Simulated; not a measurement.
Rb2Te (anti-fluorite, space group No. 225) is relaxed with PBEsol in a plane-wave PAW code. What lattice parameters of the conventional cell result?

a = 8.432 Å.

Is it a metal or does it have a gap at this level?

A gap of 1.90 eV, indirect.

Space group Fm-3m (anti-fluorite). The workflow started from a Materials Project entry (that database holds measured and hypothetical structures alike); the Crystallography Open Database copy checked does not list it. Whether it is the stable phase at ambient conditions was not checked. The cell was relaxed with PBEsol under the symmetry of its start; whether a distortion lowers the energy is not shown. Scalar-relativistic: spin–orbit coupling is off unless named, which matters more the heavier the elements.

Potentials: the later of the program's two PAW sets.
